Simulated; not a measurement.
An input:

Input:
```yaml
crystal:
  lattice:
    - [3.010464455, 0.0, 0.0]
    - [-1.5052322275, 2.6071386952, 0.0]
    - [0.0, 0.0, 6.0994032208]
  atoms:
    - { symbol: Bi, position: [0.3333333333, 0.6666666667, 0.0050375494] }
    - { symbol: N, position: [0.3333333333, 0.6666666667, 0.4617791913] }
    - { symbol: B, position: [0.6666666667, 0.3333333333, 0.5270274197] }
    - { symbol: N, position: [0.6666666667, 0.3333333333, 0.7761558395] }
kpoints:
  mp_grid: { grid: [16, 16, 7] }
hamiltonian:
  xc: r2scan
  pseudopotentials: { paw: { folder: ./paw }, kind: paw }
scf:
  occupations: { method: gaussian, width: 0.05 }
relax:
  f_tol: 0.002
  max_steps: 60
  cell: { stress_tol: 0.03 }
output: { eigenvalues: true }
```

### Question
How many symmetry operations and irreducible k-points will the run report?

### Answer
6 operations, 183 of 1792 k-points.

### Question
With a cutoff of 500 eV, how many plane waves at Γ?

### Answer
1247.

It took roughly 5 core-minutes on shared server cores.

Space group P3m1. The start of the workflow was typed in or built on a structure type; neither database checked (COD, Materials Project) lists it. Whether it is the stable phase at ambient conditions was not checked. The cell was relaxed with r²SCAN under the symmetry of its start; whether a distortion lowers the energy is not shown. Its formation energy is positive at this level, so the cell may be metastable or incomplete. Spin–orbit coupling is left out wherever it is not named.

Potentials: the earlier of the program's two PAW sets. The files were generated under PBE; for other functionals the program regenerates the frozen cores, and for LDA and PBEsol the local potential too.

The program is a plane-wave DFT code.
